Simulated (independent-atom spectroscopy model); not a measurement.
## HfNi: neutron scattering length density

Material: HfNi, density 12.401 g/cm³ (from a DFT-relaxed cell). Calculated from tabulated bound coherent scattering lengths (real part) and cross sections, with absorption scaled as 1/v; nuclear scattering only. The compound holds a resonant absorber, so the scattering length and the 1/v rule are uncertain.

Wavelength 4 Å.

```
Scattering length density                                : 5.69 × 10⁻⁶ Å⁻²
Absorption coefficient                                   : 7.61 cm⁻¹
Incoherent coefficient                                   : 0.246 cm⁻¹
N × coherent cross section (no crystal structure)        : 0.658 cm⁻¹
1/e length, absorption and incoherent                    : 1.27 mm
X-ray scattering length density at Cu Kα (rₑNΣf₁, Henke) : 80.6 × 10⁻⁶ Å⁻²
```
